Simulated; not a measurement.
K3IO (anti-perovskite, Pm-3m) at seven volumes, plane-wave PAW LDA, scaled uniformly. One row is withheld.

```csv
V (Å³/atom),P (GPa),gap on the k-mesh (eV)
24.624,3.09,1.39
25.436,1.88,1.30
26.247,?,?
27.059,0.00,1.15
27.871,-0.72,1.08
28.683,-1.33,1.02
29.494,-1.85,0.97
```

Problem. Fit the shown pressures and predict the withheld one.

Solution. P = (3/2)B₀(x^(7/2) − x^(5/2))[1 + (3/4)(B′ − 4)(x − 1)] with x = (V₀/V)^(2/3). Least squares on the six rows gives V₀ = 27.062 Å³/atom, B₀ = 26.2 GPa, B′ = 4.67. At V = 26.247, x = 1.0206 and P = 0.86 GPa. The run itself gave 0.86 GPa.

Problem. Do the same for the gap.

Solution. A parabola in y = ln(V/V₀) gives E_g = 1.15 + (-2.3)y + (3)y² eV; at y = -0.0306 that is 1.22 eV. The run gave 1.22 eV.

The first step of the workflow began from a Materials Project structure, measured or hypothetical; the Crystallography Open Database files this formula in space group No. 221, but the cells were not matched. Its standing as an ambient phase is unchecked. Symmetry was held in the LDA relaxation; phonons on a q-mesh show no instability. Scalar-relativistic: spin–orbit coupling is off unless named, which matters more the heavier the elements.

Potentials: the later of the program's two PAW sets.
